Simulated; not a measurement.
Rb3AlO3: Electrostatic potentials at the O nuclei

Cell: a computed structure from the Materials Project (it need not be an observed phase), atoms as given.

Space group C2/m (No. 12); a = 7.2600, b = 11.4174, c = 6.7903 Å, β = 104.33°.

```csv
site,Wyckoff,site symmetry,x,y,z
Rb1,4i,m,0.3697,0.0000,0.6531
Rb3,4h,2,0.5000,0.3017,0.5000
Rb5,4g,2,0.5000,0.2322,0.0000
Al,4i,m,0.8439,0.0000,0.8537
O9,8j,1,0.7267,0.8735,0.7380
O13,4i,m,0.9010,0.0000,0.1321
```

One atom of each set is listed; the run and its k-mesh use a cell of 14 atoms with edges of 6.77, 6.77, 6.79 Å.

Computed with an electronic-structure code: DFT, r2SCAN, plane waves and PAW, scalar-relativistic, 500 eV cutoff, Γ-centred 4×4×3 k-points, Fermi–Dirac smearing 0.02 eV.

The potential at a nucleus is that of all electrons and the other nuclei. A higher potential binds the core electrons more strongly, so differences between sites of one element are the initial-state part of core-level shifts.

(1) Rank the O sites by the potential at the nucleus, lowest first, and give each against the lowest.
A. O9: 1 Al at 1.76 Å; also 6 Rb at 2.82–2.97 Å
B. O13: 2 Al at 1.83 Å, angle 91°; also 5 Rb at 2.72–3.32 Å

Results:

(1) A (0.00 V), B (0.65 V).

Timing: the run behind this (14 atoms in its input) took 94 s (wall time) on one thread of Arm Neoverse N1. The command was `dft run input.yaml --threads 1 --pin off --max-ram 2560MiB --backend cpu --events-out ev --progress --plain --runs-dir out`. The host was shared, so the time is rough. The program was a development build.
